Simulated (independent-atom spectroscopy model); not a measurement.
X-ray reflectivity of Sc / SiO₂

Calculated: specular X-ray reflectivity by Parratt recursion with Névot-Croce roughness and Henke factors; no beam divergence or background; θ is the grazing angle of incidence, not 2θ. Photon energy 17479.3 eV; layers from the top.

```
layer  density (g/cm³)  thickness (nm)  roughness of its top (nm)
   Sc             2.74            20.4                       0.59
 SiO₂              2.2       substrate                       0.49
```

(θ (°), log₁₀ R): (0.070, -0.01), (0.090, -0.02), (0.110, -0.34), (0.130, -1.06), (0.150, -1.70), (0.170, -1.76), (0.190, -1.94), (0.210, -2.33), (0.230, -2.64), (0.250, -2.65), (0.270, -2.70), (0.290, -2.92), (0.310, -3.24), (0.330, -3.36), (0.350, -3.31), (0.370, -3.37), (0.390, -3.61), (0.410, -3.88), (0.430, -3.91), (0.450, -3.85), (0.470, -3.93), (0.490, -4.18), (0.510, -4.42), (0.530, -4.39), (0.550, -4.33), (0.570, -4.43), (0.590, -4.69), (0.610, -4.91), (0.630, -4.84), (0.650, -4.78), (0.670, -4.90), (0.690, -5.17), (0.710, -5.38), (0.730, -5.28), (0.750, -5.22), (0.770, -5.35), (0.790, -5.64), (0.810, -5.84), (0.830, -5.72), (0.850, -5.66), (0.870, -5.80), (0.890, -6.12), (0.910, -6.30), (0.930, -6.15), (0.950, -6.10), (0.970, -6.25), (0.990, -6.60), (1.010, -6.78), (1.030, -6.60), (1.050, -6.54)

The reflectivity stays below one half from 0.11° on. Away from its ends the grid shows 8 minima deeper than 0.02 in log₁₀ R, and log₁₀ R is -6.5 at 1.05°.
